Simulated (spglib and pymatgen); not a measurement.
Space group Fd-3m, origin choice 1 (No. 227); a = 7.0950 Å, b = 7.0950 Å, c = 7.0950 Å, α = 90.00°, β = 90.00°, γ = 90.00°

| atom | site | symmetry | x | y | z |
|---|---|---|---|---|---|
| Zr | 8b | -43m | 0.5000 | 0.5000 | 0.5000 |
| Fe | 16c | .-3m | 0.1250 | 0.1250 | 0.1250 |

The cell is strained by -3 % along [100]; perpendicular directions and fractional coordinates are kept.

### Question
Give the symmetry of the changed crystal and its independent sites.

### Answer
Tetragonal, point group 4/mmm (order 16, from 48), Pearson symbol tI12. Geometry alone; nothing is said of energy. Sites in one of the equivalent settings:

Space group I4₁/amd, origin choice 1 (No. 141); a = 5.017 Å, b = 5.017 Å, c = 6.882 Å, α = 90.00°, β = 90.00°, γ = 90.00°

```
atom  site  symmetry       x       y       z
----  ----  --------  ------  ------  ------
Zr      4b      -4m2  0.0000  0.0000  0.5000
Fe      8c     .2/m.  0.0000  0.2500  0.1250
```

Coordinates from mp-1718 of the Materials Project (computed, not measured). Worked out with spglib and pymatgen to 0.01 Å.
